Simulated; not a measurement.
# KZnH5S2O10 — field gradients at the nuclei

The cell is a Materials Project structure (computed, not necessarily an observed phase), taken as it stands.

```yaml
crystal:
  lattice:
    - [4.64113, 0.00000, 0.00000]
    - [-0.56098, 5.84035, 0.00000]
    - [-1.37574, -2.05769, 7.92705]
  atoms:
    - { symbol: K, position: [0.99930, 0.00198, 0.49663] }
    - { symbol: Zn, position: [0.00328, 0.01021, 0.00852] }
    - { symbol: H, position: [0.93311, 0.33897, 0.83703] }
    - { symbol: H, position: [0.06462, 0.65929, 0.16447] }
    - { symbol: H, position: [0.61723, 0.26689, 0.87413] }
    - { symbol: H, position: [0.38470, 0.73254, 0.13024] }
    - { symbol: H, position: [0.49825, 0.53269, 0.51462] }
    - { symbol: S, position: [0.38800, 0.68254, 0.76307] }
    - { symbol: S, position: [0.60844, 0.32012, 0.24415] }
    - { symbol: O, position: [0.48873, 0.70214, 0.59497] }
    - { symbol: O, position: [0.50844, 0.30769, 0.40533] }
    - { symbol: O, position: [0.21404, 0.87977, 0.79665] }
    - { symbol: O, position: [0.78471, 0.12117, 0.20572] }
    - { symbol: O, position: [0.79679, 0.20516, 0.84750] }
    - { symbol: O, position: [0.20040, 0.79121, 0.15014] }
    - { symbol: O, position: [0.21838, 0.44708, 0.73150] }
    - { symbol: O, position: [0.78119, 0.55347, 0.26639] }
    - { symbol: O, position: [0.65114, 0.71450, 0.89763] }
    - { symbol: O, position: [0.35024, 0.28758, 0.10231] }
```

Atom numbers follow the list; atoms alike are taken as one site, whose name carries the number of the first.

The numbers come from a DFT calculation (r2SCAN, plane waves and PAW, scalar-relativistic, 500 eV cutoff, Γ-centred 5×4×3 k-points, Fermi–Dirac smearing 0.02 eV).

V_zz is the principal component of the electric field gradient with the largest magnitude, η = (V_xx − V_yy)/V_zz and C_Q = eQV_zz/h.

⁴¹K: I = 3/2, Q = 73.40 mb; Zn-67: I = 5/2, Q = 122.0 mb; ²H: I = 1, Q = 2.858 mb; ³³S: I = 3/2, Q = -69.40 mb; O-17: I = 5/2, Q = -25.58 mb. Nuclear quadrupole moments: year-2017 set (Pyykkö).

**Question.** What field gradients does the calculation give at each kind of site?

**Answer.** 

```json
{"site": "K", "atoms (order as listed)": "1", "first shell": "10 O at 2.73–3.21 Å", "V_zz (10²¹ V/m²)": "-1.73", "η": "0.97", "C_Q (MHz)": "-3.08"}
{"site": "Zn", "atoms (order as listed)": "2", "first shell": "6 O at 2.08–2.18 Å", "V_zz (10²¹ V/m²)": "-1.02", "η": "0.72", "C_Q (MHz)": "-3.02"}
{"site": "H3", "atoms (order as listed)": "3", "first shell": "1 O at 0.99 Å; also 1 O at 1.84 Å", "V_zz (10²¹ V/m²)": "3.26", "η": "0.12", "C_Q (MHz)": "0.225"}
{"site": "H4", "atoms (order as listed)": "4", "first shell": "1 O at 0.99 Å; also 1 O at 1.81 Å", "V_zz (10²¹ V/m²)": "3.13", "η": "0.13", "C_Q (MHz)": "0.216"}
{"site": "H5", "atoms (order as listed)": "5", "first shell": "1 O at 0.98 Å", "V_zz (10²¹ V/m²)": "3.77", "η": "0.10", "C_Q (MHz)": "0.261"}
{"site": "H6", "atoms (order as listed)": "6", "first shell": "1 O at 0.98 Å", "V_zz (10²¹ V/m²)": "3.80", "η": "0.10", "C_Q (MHz)": "0.263"}
{"site": "H7", "atoms (order as listed)": "7", "first shell": "1 O at 1.07 Å; also 1 O at 1.43 Å", "V_zz (10²¹ V/m²)": "1.23", "η": "0.36", "C_Q (MHz)": "0.085"}
{"site": "S8", "atoms (order as listed)": "8", "first shell": "4 O at 1.47–1.57 Å", "V_zz (10²¹ V/m²)": "3.87", "η": "0.34", "C_Q (MHz)": "-6.49"}
{"site": "S9", "atoms (order as listed)": "9", "first shell": "4 O at 1.48–1.50 Å", "V_zz (10²¹ V/m²)": "-1.14", "η": "0.63", "C_Q (MHz)": "1.91"}
{"site": "O10", "atoms (order as listed)": "10", "first shell": "1 H at 1.07 Å, 1 S at 1.57 Å, angle 112°; also 2 K at 3.12–3.14 Å", "V_zz (10²¹ V/m²)": "15.04", "η": "0.69", "C_Q (MHz)": "-9.30"}
{"site": "O11", "atoms (order as listed)": "11", "first shell": "1 S at 1.50 Å; also 1 H at 1.43 Å, 2 K at 3.13 Å", "V_zz (10²¹ V/m²)": "14.15", "η": "0.22", "C_Q (MHz)": "-8.75"}
{"site": "O12", "atoms (order as listed)": "12", "first shell": "1 S at 1.47 Å, 1 Zn at 2.17 Å, angle 131°; also 1 K at 2.80 Å", "V_zz (10²¹ V/m²)": "13.99", "η": "0.23", "C_Q (MHz)": "-8.65"}
{"site": "O13", "atoms (order as listed)": "13", "first shell": "1 S at 1.49 Å, 1 Zn at 2.08 Å, angle 132°; also 1 K at 2.73 Å", "V_zz (10²¹ V/m²)": "14.37", "η": "0.21", "C_Q (MHz)": "-8.89"}
{"site": "O14", "atoms (order as listed)": "14", "first shell": "2 H at 0.98–0.99 Å, 1 Zn at 2.12 Å; also 1 K at 3.21 Å", "V_zz (10²¹ V/m²)": "-14.04", "η": "0.76", "C_Q (MHz)": "8.68"}
{"site": "O15", "atoms (order as listed)": "15", "first shell": "2 H at 0.98–0.99 Å, 1 Zn at 2.11 Å; also 1 K at 3.19 Å", "V_zz (10²¹ V/m²)": "-14.48", "η": "0.72", "C_Q (MHz)": "8.95"}
{"site": "O16", "atoms (order as listed)": "16", "first shell": "1 S at 1.47 Å; also 1 H at 1.84 Å, 1 K at 2.85 Å", "V_zz (10²¹ V/m²)": "13.60", "η": "0.16", "C_Q (MHz)": "-8.41"}
{"site": "O17", "atoms (order as listed)": "17", "first shell": "1 S at 1.48 Å; also 1 H at 1.81 Å, 1 K at 2.85 Å", "V_zz (10²¹ V/m²)": "13.69", "η": "0.11", "C_Q (MHz)": "-8.47"}
{"site": "O18", "atoms (order as listed)": "18", "first shell": "1 S at 1.48 Å, 1 Zn at 2.18 Å, angle 132°", "V_zz (10²¹ V/m²)": "13.99", "η": "0.11", "C_Q (MHz)": "-8.65"}
{"site": "O19", "atoms (order as listed)": "19", "first shell": "1 S at 1.50 Å, 1 Zn at 2.08 Å, angle 130°", "V_zz (10²¹ V/m²)": "14.35", "η": "0.16", "C_Q (MHz)": "-8.88"}
```

At H3, H4, H5, H6 and H7 V_zz points along its bond to O (within 1°) in each case. At O12, O13, O18 and O19 V_zz points along the shorter of its two bonds, to S (within 5°) in each case. At O11, O16 and O17 V_zz points along its bond to S (within 5°) in each case.

The largest force is 0.6 eV/Å, so the atoms aren't at the calculated equilibrium and relaxing them would move these values. With these PAW files V_zz is typically within 2 to 3 % of all-electron values, but misses above 10 % occur on Zn. The lattice is static: at room temperature water may turn and average the couplings of its hydrogen. Where η is near 1 the sign of V_zz means little.

Timing: the run behind this (19 atoms in its input) took 2.7 min of wall time on one thread of Arm Neoverse V1. Launch command: `dft run input.yaml --threads 1 --pin off --max-ram 2560MiB --backend cpu --events-out ev --progress --plain --runs-dir out`. The host was shared, and the program was a development build.
